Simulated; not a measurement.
Formation energies at 0 K from the unnamed program at the PBE level (PAW), against the elements in the same set-up, with no fitted corrections:

```
phase                           ΔH_f (eV/atom)
------------------------------  --------------
YRh2, cubic Laves (MgCu2 type)          -0.736
YRh, CsCl type                          -0.831
```

Is YRh5, P6/mmm (Rh on 2c, Y on 1a, Rh on 3g) stable against these phases and the elements? Estimate its formation energy too.

Its ΔH_f is -0.294 eV/atom. The lowest competing mixture is 0.50 YRh2 + 0.50 Rh (fractions of atoms) at -0.368 eV/atom, so it lies 74 meV/atom above it and would decompose. The full set behind this holds at least three quarters of the ordered compounds of these elements in the selection from the Crystallography Open Database that was checked; others could change the result.

Standing as an ambient phase not checked: YRh5, P6/mmm (Rh on 2c, Y on 1a, Rh on 3g); YRh2, cubic Laves (MgCu2 type); YRh, CsCl type. All cells were relaxed under the symmetry of their starts (and spin orders); stability against distortions was not tested throughout. Rows with no word on spin ran without spin polarisation. Scalar-relativistic: spin–orbit coupling is off unless named, which matters more the heavier the elements.

Potentials: the later of the program's two PAW sets.

Formation energies count from the lowest solids of the elements computed at the same level, not from gases.
